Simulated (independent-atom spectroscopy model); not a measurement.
**X-ray reflectivity of Sc / Be / Si**

Calculated: specular X-ray reflectivity by Parratt recursion with Névot-Croce roughness and Henke factors; no beam divergence or background; θ is the grazing angle of incidence, not 2θ. Photon energy 17479.3 eV; layers from the top.

```
layer  density (g/cm³)  thickness (nm)  roughness of its top (nm)
   Sc             2.87            3.34                       0.18
   Be              1.7            50.4                       0.48
   Si             2.33       substrate                       0.57
```

```
θ (°)  log₁₀ R
 0.06    -0.01
 0.07    -0.01
 0.08    -0.02
 0.09    -0.02
  0.1    -0.08
 0.11    -0.56
 0.12    -1.47
 0.13    -1.31
 0.14    -1.17
 0.15    -1.78
 0.16    -1.72
 0.17    -1.50
 0.18    -1.84
 0.19    -2.13
  0.2    -1.81
 0.21    -1.90
 0.22    -2.31
 0.23    -2.19
 0.24    -2.06
 0.25    -2.29
 0.26    -2.55
 0.27    -2.33
 0.28    -2.33
 0.29    -2.64
  0.3    -2.71
 0.31    -2.52
 0.32    -2.63
 0.33    -2.94
 0.34    -2.86
 0.35    -2.74
 0.36    -2.93
 0.37    -3.20
 0.38    -3.04
 0.39    -2.99
  0.4    -3.25
 0.41    -3.43
 0.42    -3.24
 0.43    -3.27
 0.44    -3.58
 0.45    -3.64
```

The reflectivity stays below one half from 0.11° on. Away from its ends the grid shows 9 minima deeper than 0.02 in log₁₀ R, and log₁₀ R is -3.6 at 0.45°. Above the critical angle this step would barely resolve the fastest fringes.
